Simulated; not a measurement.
# RaS (NiAs-type structure)

Level of theory: DFT, PBE, scalar-relativistic, no spin polarisation; plane waves to 600 eV with PAW datasets, 6×6×3 k-mesh, Gaussian smearing of 0.05 eV. The datasets are the program's generated set soft_2.

```
CELL_PARAMETERS angstrom
9.13980 0.00000 0.00000
-2.28495 3.95765 0.00000
0.00000 0.00000 8.04531
ATOMIC_POSITIONS crystal
Ra 0.00000 0.00000 0.00000
Ra 0.00000 0.00000 0.50000
S 0.16667 0.66667 0.25000
S 0.33333 0.33333 0.75000
Ra 0.50000 0.00000 0.00000
Ra 0.50000 0.00000 0.50000
S 0.66667 0.66667 0.25000
S 0.83333 0.33333 0.75000
```

This is a trial structure: the heavier alkaline earths' oxides and chalcogenides take the rock-salt structure.

The cell above (space group P6_3/mmc at a tolerance of 0.05 Å) comes from a relaxation within its symmetry on a finer mesh. All atoms were then moved at random (spread 0.10 Å) and the cell was relaxed without symmetry at fixed volume.

Task: What does it relax into?

Result: It returns: the energy ends within 0.1 meV/atom of the undisturbed cell and space group P6_3/mmc is found again (tolerance 0.05 Å). The test covers only distortions that fit this cell.

For elements this heavy, spin–orbit coupling would shift levels and gaps; it isn't included here.

Wall time of the runs with 8 atoms in the input, where recorded: PBE single point, 31 s; PBE fixed-volume relaxation, 8.2 min. They ran on 2 threads of Arm Neoverse V1. This isn't a like-for-like benchmark. The hosts were shared with other jobs. The program was a development build.
